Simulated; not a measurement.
An unnamed-code run. Input:

Unnamed-code input:
```yaml
crystal:
  lattice:
    - [0.0, 2.6027798447, 2.6027798447]
    - [2.6027798447, 0.0, 2.6027798447]
    - [2.6027798447, 2.6027798447, 0.0]
  atoms:
    - { symbol: Mg, position: [0.0, 0.0, 0.0] }
    - { symbol: S, position: [0.5, 0.5, 0.5] }
kpoints:
  mp_grid: { grid: [9, 9, 9] }
hamiltonian:
  xc: r2scan
  pseudopotentials: { paw: { folder: ./paw }, kind: paw }
scf:
  occupations: { method: gaussian, width: 0.01 }
relax:
  f_tol: 0.01
  max_steps: 60
  cell: { stress_tol: 0.015 }
output: { eigenvalues: true }
```

Output (shortened):

```
Relaxation: its limit of steps is 60 (relax.max_steps)
Pseudopotentials: kind: paw
Pseudopotential: Mg, paw, valence charge 10
Pseudopotential: S, paw, valence charge 6
Functional definition: r2SCAN
Crystal: 2 atoms, lattice volume = 35.265 Å³
Basis set: ecut = 500 eV, 893 PW (Γ), exchange–correlation on 108×108×108 points (64 copies of the dense FFT grid, shifted against one another)
Bands: 12, of which v1, the nominal top of the filled ones, is band 8 counted from 1 (7 counted from 0)
Symmetry: 48 space group operations
Space group: Fm-3m (ITA 225), of the structure as read, at distance tolerance 3.3e-5 Å
k-points: 35 of 729
PAW frozen core: Mg, regenerated for the run's functional
PAW frozen core: S, regenerated for the run's functional
Initial density: superposition of atomic densities (chi_scale 0.1, normalization cell, long waves kept (reshape's long-wave potential 0.00 eV rms))
Initial wavefunctions: pseudopotential atomic-orbital guess
Eigensolver: davidson
Functional: x = r2scan, c = r2scan; τ floored in thin density (d = 2e-4 eV/Å³)
iter 1 solved again at ethr=2.17e-3 eV; its pass at ethr=3.10e-3 eV (dr2=3.46e-1 eV) is discarded
SCF iter   1: F=—  HF=-2835.301475 eV  |F-HF|=—  |Δ(HF+E_count)|=         —  Δρ=4.06e-2  dr2=3.46e-1  dr2_τ=1.13e-2  ethr=2.17e-3  ⟨swp⟩=1.0  Hψ=3641  notcnv=0
all-band conjugate gradients solve this SCF's bands
preconditioner: auto → none
SCF iter   2: F=—  HF=-2835.512311 eV  |F-HF|=—  |Δ(HF+E_count)|=   2.11e-1  Δρ=1.70e-2  dr2=5.98e-2  dr2_τ=2.76e-3  ethr=2.16e-3  ⟨swp⟩=2.0  Hψ=805  notcnv=0
SCF iter   3: F=—  HF=-2835.567742 eV  |F-HF|=—  |Δ(HF+E_count)|=   5.54e-2  Δρ=3.16e-3  dr2=2.01e-3  dr2_τ=1.13e-4  ethr=3.74e-4  ⟨swp⟩=3.0  Hψ=813  notcnv=0
SCF iter   4: F=—  HF=-2835.569869 eV  |F-HF|=—  |Δ(HF+E_count)|=   2.13e-3  Δρ=1.60e-4  dr2=5.14e-6  dr2_τ=9.53e-7  ethr=1.26e-5  ⟨swp⟩=2.7  Hψ=728  notcnv=0
SCF iter   5: F=—  HF=-2835.569871 eV  |F-HF|=—  |Δ(HF+E_count)|=   1.96e-6  Δρ=3.91e-5  dr2=8.08e-7  dr2_τ=8.36e-8  ethr=3.21e-8  ⟨swp⟩=2.9  Hψ=686  notcnv=0
SCF iter   6: F=-2835.569871 eV  HF=-2835.569871 eV  |F-HF|=1.10e-8  |Δ(HF+E_count)|=   2.51e-7  Δρ=8.21e-6  dr2=1.73e-8  dr2_τ=1.71e-9  ethr=6.25e-10  ⟨swp⟩=3.8  Hψ=1564  notcnv=0
SCF 1 converged in 6 iterations: F = -2835.569871 eV  dr2 = 1.73e-8
relax step   1: F+E_penalty+E_count = -2835.56987109 eV  Δ(F+E_penalty+E_count) = +0.000e0 eV  max|allowed force component| = 0.0 eV/Å  Δτ_max = 0.0000 Å  P = -0.020 GPa  Ω = 35.265 Å³  (6 SCF iters, dr2 threshold 1.00e-7 eV, accepted)
density extrapolation: transplant  |δρ|_rms = 3.602e-2 e/Å³  SAD shift = 2.504e-4 e/Å³
Crystal: 2 atoms, lattice volume = 35.257 Å³
Initial density: handed on by an earlier stage of this run
Initial wavefunctions: those handed on with the density
iter 1 solved again at ethr=2.83e-10 eV; its pass at ethr=3.10e-3 eV (dr2=4.53e-8 eV) is discarded
SCF iter   1: F=—  HF=-2835.569873 eV  |F-HF|=—  |Δ(HF+E_count)|=         —  Δρ=1.15e-5  dr2=4.63e-8  dr2_τ=7.57e-8  ethr=2.83e-10  ⟨swp⟩=2.1  Hψ=3173  notcnv=0
preconditioner: auto → none
SCF iter   2: F=—  HF=-2835.569873 eV  |F-HF|=—  |Δ(HF+E_count)|=   2.78e-7  Δρ=5.69e-6  dr2=9.74e-9  dr2_τ=6.24e-10  ethr=2.83e-10  ⟨swp⟩=2.0  Hψ=665  notcnv=0
SCF iter   3: F=-2835.569873 eV  HF=-2835.569873 eV  |F-HF|=2.20e-10  |Δ(HF+E_count)|=   1.29e-8  Δρ=1.30e-6  dr2=3.75e-10  dr2_τ=2.23e-11  ethr=6.45e-12  ⟨swp⟩=3.8  Hψ=1714  notcnv=0
SCF 2 converged in 3 iterations: F = -2835.569873 eV  dr2 = 3.75e-10
relax step   2: F+E_penalty+E_count = -2835.56987306 eV  Δ(F+E_penalty+E_count) = -1.976e-6 eV  max|allowed force component| = 0.0 eV/Å  Δτ_max = 0.0000 Å  P = -0.003 GPa  Ω = 35.257 Å³  energy of the carried Pulay correction = +1.392e-6 eV  (3 SCF iters, dr2 threshold 1.03e-9 eV, accepted)
Crystal: 2 atoms, lattice volume = 35.257 Å³
Initial wavefunctions: pseudopotential atomic-orbital guess (no wavefunctions were taken with the density)
iter 1 solved again at ethr=4.83e-8 eV; its pass at ethr=3.10e-3 eV (dr2=7.73e-6 eV) is discarded
SCF iter   1: F=—  HF=-2835.569872 eV  |F-HF|=—  |Δ(HF+E_count)|=         —  Δρ=1.26e-6  dr2=2.47e-10  dr2_τ=2.10e-11  ethr=4.83e-8  ⟨swp⟩=4.4  Hψ=4300  notcnv=0
preconditioner: auto → none
SCF iter   2: F=—  HF=-2835.569872 eV  |F-HF|=—  |Δ(HF+E_count)|=   1.85e-7  Δρ=6.47e-7  dr2=9.75e-11  dr2_τ=2.52e-11  ethr=1.55e-12  ⟨swp⟩=3.8  Hψ=1003  notcnv=0
SCF iter   3: F=—  HF=-2835.569872 eV  |F-HF|=—  |Δ(HF+E_count)|=  1.14e-10  Δρ=2.38e-7  dr2=2.13e-11  dr2_τ=1.19e-12  ethr=1.00e-12  ⟨swp⟩=2.5  Hψ=610  notcnv=0
SCF iter   4: F=-2835.569872 eV  HF=-2835.569872 eV  |F-HF|=4.55e-13  |Δ(HF+E_count)|=  2.27e-12  Δρ=6.55e-8  dr2=6.29e-13  dr2_τ=3.56e-13  ethr=1.00e-12  ⟨swp⟩=4.9  Hψ=1787  notcnv=0
SCF 3 converged in 4 iterations: F = -2835.569872 eV  dr2 = 6.29e-13
relax step   3: F+E_penalty+E_count = -2835.56987227 eV  Δ(F+E_penalty+E_count) = +7.968e-7 eV  max|allowed force component| = 0.0 eV/Å  Δτ_max = 0.0000 Å  P = -0.003 GPa  Ω = 35.257 Å³  stress off target by 2.73e-3 GPa  SCF on the basis re-selected at this cell (its energy is not comparable with the rows above)  (4 SCF iters)
basis re-selected at this cell: Δ(F+E_penalty+E_count) = +7.968e-7 eV, ΔP =  0.000 GPa vs the last step
the relaxation is at rest under the 48 symmetry operations that the run kept from its start: a minimum is not shown …
SCF converged after 4 iterations
Stability not checked (too_few_readings)
Free energy (F): -2835.569872 eV
Harris-Foulkes:  -2835.569872 eV  (|F-HF|=4.55e-13)
Internal energy: -2835.569872 eV  (E = F + TS)
E sigma→0 (E₀):  -2835.569872 eV
Fermi energy:    7.919646 eV
--- Per-component energies (eV) ---
  E_band       = -349.877709
  E_kinetic    = 178.073419
  E_local      = -1766.227503  (includes V_loc(G=0)·N_el)
  E_nonlocal   = 229.237534
  E_hartree    = 600.121319
  E_xc         = -110.804085
  E_vxc        = -127.371044  (∫ρ·V_xc dr)
  E_paw        = -922.469406  (= ΣΔE_a)
  E_vpaw       = -70.299157  (= ΣTr[D̂ρ^β])
  E_aug_tail   = -0.000020  (compensation charges beyond the density's cutoff)
  E_vtau       = 6.466410  (kinetic-family band-sum trace: ∫τ·v_τ [+ j·A + Jᵃ·Aᵃ] dr)
  E_ewald      = -1043.365156
  E_core_change = -0.135975  (= ΣΔE_core)
  E_smearing   =  0.000000  (= −TS)
  E_closure    = 0.000000  (closes the sum)
  Σ components = -2835.569872   (vs F -2835.569872, Δ=0.00e0)
  [band-id]    e_kinetic+e_local+e_nonlocal+2·e_hartree+e_vxc+e_vpaw+e_augmentation_tail+e_vtau = -349.877722   (vs E_band -349.877709, Δ=-1.35e-5)
--- Forces (eV/Å), atoms counted from 1 ---
  atom   1  Mg     0.00000000     0.00000000     0.00000000
  atom   2  S      0.00000000     0.00000000     0.00000000
  max |Σ_I F_I| component: 0.0 eV/Å
--- Stress (GPa, compression-positive) ---
       -0.002726       0.000000       0.000000
        0.000000      -0.002726       0.000000
        0.000000       0.000000      -0.002726
  P = ⅓ Tr σ = -0.0027 GPa (-0.027 kbar)
  The stress holds the Pulay correction. Without it, at fixed plane waves, as pw.x and ABINIT print it: P = -0.0308 GPa
  The stress includes an estimate of the error left by incomplete SCF convergence (largest component 0.0000 GPa).
--- Band table (eV; the first three rows and the last of 35) ---
  k-point 0: bands = ["-71.4217", "-36.5188", "-36.5188", "-36.5188", "-7.0553", "6.1208", "6.1208", "6.1208", "10.7630", "14.6029", "14.6029", "14.6029"]
  k-point 1: bands = ["-71.4217", "-36.5195", "-36.5189", "-36.5189", "-6.9314", "5.2927", "6.0359", "6.0359", "11.4015", "14.3610", "14.8285", "14.8285"]
  k-point 2: bands = ["-71.4217", "-36.5215", "-36.5191", "-36.5191", "-6.5885", "3.7253", "5.8381", "5.8381", "11.8729", "14.6807", "14.6807", "14.8839"]
  k-point 34: bands = ["-71.4214", "-36.5233", "-36.5225", "-36.5211", "-5.3304", "2.5420", "3.1064", "4.0156", "11.9697", "14.1133", "14.5174", "15.9653"]
  band table: 12 of 12 bands, residual norms ≤ 1.0e-3 eV
--- Relaxed structure (2 steps of the walk, 2 accepted, 1 SCFs on fresh bases) ---
  F+E_penalty+E_count = -2835.56987227 eV   max|allowed force component| = 0.0 eV/Å   (the final SCF, on the basis selected at the relaxed cell)
to start a new deck from the relaxed geometry:
  cell:  # Å, volume = 35.2569 Å³
    - [0.0, 2.6025847304469734, 2.6025847304469734]
    - [2.6025847304469734, 0.0, 2.6025847304469734]
    - [2.6025847304469734, 2.6025847304469734, 0.0]
  atoms:
    - { symbol: Mg, position: [0.0, 0.0, 0.0] }
    - { symbol: S, position: [0.5, 0.5, 0.5] }
```

Cost: roughly 7 core-seconds on shared cores.

The r²SCAN relaxation kept the symmetry of its start.

Potentials: the earlier of the program's two PAW sets. The files were generated under PBE; for other functionals the program regenerates the frozen cores, and for LDA and PBEsol the local potential too.

The unnamed code is a plane-wave DFT program.
